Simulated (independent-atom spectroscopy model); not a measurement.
**NaPrTiO₄: neutron scattering length density**

Material: NaPrTiO₄, density 4.898 g/cm³ (from a DFT-relaxed cell). Calculated from tabulated bound coherent scattering lengths (real part) and cross sections, with absorption scaled as 1/v; nuclear scattering only.

Wavelength 1.798 Å.

| Item | Value |
| --- | --- |
| Scattering length density | 3.00 × 10⁻⁶ Å⁻² |
| Critical q | 0.0123 Å⁻¹ |
| Absorption coefficient | 0.194 cm⁻¹ |
| Incoherent coefficient | 0.0482 cm⁻¹ |
| N × coherent cross section (no crystal structure) | 0.243 cm⁻¹ |
| 1/e length, absorption and incoherent | 41.3 mm |
| X-ray scattering length density at Cu Kα (rₑNΣf₁, Henke) | 36.8 × 10⁻⁶ Å⁻² |
